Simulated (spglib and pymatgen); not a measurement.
# Cs₂NaBiF₆ structure problem

Data:

```
CELL_PARAMETERS angstrom
      0.00000     4.67263     4.67263
      4.67263     0.00000     4.67263
      4.67263     4.67263     0.00000
ATOMIC_POSITIONS crystal
  Cs 0.25000 0.25000 0.25000
  Cs 0.75000 0.75000 0.75000
  Na 0.50000 0.50000 0.50000
  Bi 0.00000 0.00000 0.00000
  F  0.24453 0.24453 0.75547
  F  0.75547 0.75547 0.24453
  F  0.75547 0.24453 0.24453
  F  0.24453 0.75547 0.75547
  F  0.24453 0.75547 0.24453
  F  0.75547 0.24453 0.75547
```

### Question
Reduce this cell to its standard setting and name the space group.

### Answer
Cubic, point group m-3m, Pearson symbol cF40; the primitive cell holds 10 atoms. Sites, in one of the equivalent choices of origin:

Space group Fm-3m (No. 225); a = 9.345 Å, b = 9.345 Å, c = 9.345 Å, α = 90.00°, β = 90.00°, γ = 90.00°

```
atom  site  symmetry       x       y       z
----  ----  --------  ------  ------  ------
Cs      8c      -43m  0.2500  0.2500  0.2500
Na      4b      m-3m  0.5000  0.5000  0.5000
Bi      4a      m-3m  0.0000  0.0000  0.0000
F      24e      4m.m  0.0000  0.0000  0.2445
```

The structure is the DFT-relaxed one (GGA, GGA+U or r2SCAN) of Materials Project entry mp-560790. By spglib and pymatgen, symprec 0.01 Å.
